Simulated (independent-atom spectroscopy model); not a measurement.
Simulated without chemical shifts from Dirac-Slater cross sections, dipole angular factors and TPP-2M paths; analyser transmission is flat. The TPP-2M gap parameter is set to 0, which shortens the paths if the solid is an insulator. Listed are full shells bound by more than 14 eV, with kinetic energy above 150 eV and area above 1 % of the strongest (a doublet is listed only if both partners pass the cuts on binding and kinetic energy, and then whole if its stronger partner passes 1 %); Auger lines and the 2s levels of N, O and F are left out, and shallow levels are bands in real solids. Conditions: photon energy 1486.7 eV, 60° between source and analyser; density 5.537 g/cm³.

Question: Every element of the compound shows at least one peak. Which elements are present, and in what ratio?

| binding energy (eV) | relative intensity |
| --- | --- |
| 18.1 | 13.6 |
| 20.7 | 9.5 |
| 27.0 | 4.1 |
| 69.0 | 34.5 |
| 70.0 | 23.7 |
| 77.5 | 12.9 |
| 79.8 | 9.0 |
| 83.3 | 11.2 |
| 106.4 | 4.4 |
| 136.9 | 100.0 |
| 141.7 | 78.4 |
| 147.0 | 4.5 |
| 161.3 | 10.4 |
| 172.4 | 5.1 |
| 182.0 | 66.1 |
| 189.0 | 34.1 |
| 232.3 | 4.3 |
| 257.0 | 30.2 |
| 412.2 | 87.7 |
| 434.3 | 58.2 |
| 643.5 | 36.2 |
| 726.6 | 60.6 |
| 740.5 | 41.3 |
| 761.9 | 10.7 |
| 891.8 | 9.0 |
| 1003.0 | 22.1 |
| 1071.0 | 9.2 |
| 1211.0 | 5.1 |

In this model the signal per atom, relative to the largest, is 0.825 for the peak at 136.9, 0.218 for the peak at 182.0, 1.00 for the peak at 726.6.

Answer: CsPb₂Br₅. Assignments: 18.1 Pb 5d5/2, 20.7 Pb 5d3/2, 27.0 Br 4s, 69.0 Br 3d5/2, 70.0 Br 3d3/2, 77.5 Cs 4d5/2, 79.8 Cs 4d3/2, 83.3 Pb 5p3/2, 106.4 Pb 5p1/2, 136.9 Pb 4f7/2, 141.7 Pb 4f5/2, 147.0 Pb 5s, 161.3 Cs 4p3/2, 172.4 Cs 4p1/2, 182.0 Br 3p3/2, 189.0 Br 3p1/2, 232.3 Cs 4s, 257.0 Br 3s, 412.2 Pb 4d5/2, 434.3 Pb 4d3/2, 643.5 Pb 4p3/2, 726.6 Cs 3d5/2, 740.5 Cs 3d3/2, 761.9 Pb 4p1/2, 891.8 Pb 4s, 1003.0 Cs 3p3/2, 1071.0 Cs 3p1/2, 1211.0 Cs 3s. Intensity over signal per atom gives Pb 100.0/0.825 ≈ 120, Br 66.1/0.218 ≈ 300, Cs 60.6/1.00 ≈ 61, in the ratio 2 : 5 : 1.
